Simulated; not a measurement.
Computed properties of YBrO

YBrO:
```
CELL_PARAMETERS angstrom
      3.83329     0.00000     0.00000
      0.00000     3.83329     0.00000
      0.00000     0.00000     8.36285
ATOMIC_POSITIONS crystal
  Y  0.00000 0.50000 0.13462
  Y  0.50000 0.00000 0.86538
  Br 0.00000 0.50000 0.66923
  Br 0.50000 0.00000 0.33077
  O  0.00000 0.00000 0.00000
  O  0.50000 0.50000 0.00000
```

Space group P4/nmm (No. 129); conventional cell a = b = 3.833 Å, c = 8.363 Å, α = β = γ = 90.00°.

Method: r²SCAN+D4 in a plane-wave PAW code. Structure relaxed to zero pressure with the same functional. Other levels are named where they apply.

### Cell and energy

```json
{
  "volume_per_atom": "20.48 Å³",
  "density": "4.99 g/cm³",
  "Formation energy from the elements (no fitted shifts)": "-3.25 eV/atom"
}
```

### Electronic structure

```json
{
 "band_gap": "5.01 eV (direct)",
 "valence_band_maximum": "at Γ",
 "conduction_band_minimum": "at Γ",
 "electron_effective_mass": "0.50, 0.50, 1.5 mₑ (principal values)",
 "Electron effective mass with spin–orbit coupling": "0.50, 0.50, 1.5 mₑ (principal values)",
 "hole_effective_mass": "0.42, 2.2, 2.2 mₑ (principal values)",
 "Hole effective mass with spin–orbit coupling": "0.48, 1.4, 1.4 mₑ (principal values)",
 "HSE06 gap on the r²SCAN+D4 cell": "5.69 eV",
 "Gap with spin–orbit coupling": "4.91 eV"
}
```

### Mechanics

```json
{
  "Bulk modulus (Birch–Murnaghan fit)": "20.6 GPa",
  "Pressure derivative B′": "11.4"
}
```

### Charges

```json
{
 "bader_charges": "Y +2.19, Br -0.78, O -1.41 e"
}
```

The workflow started from a Materials Project entry (that database holds measured and hypothetical structures alike); the Crystallography Open Database copy checked does not list it. Its standing as an ambient phase is unchecked. The cell was relaxed with r²SCAN+D4 under the symmetry of its start; whether a distortion lowers the energy is not shown. No spin polarisation was allowed. The references are the lowest solids computed at this level, not always the standard phases (solids in place of the gases). Spin–orbit coupling is left out wherever it is not named.

Potentials: the later of the program's two PAW sets.
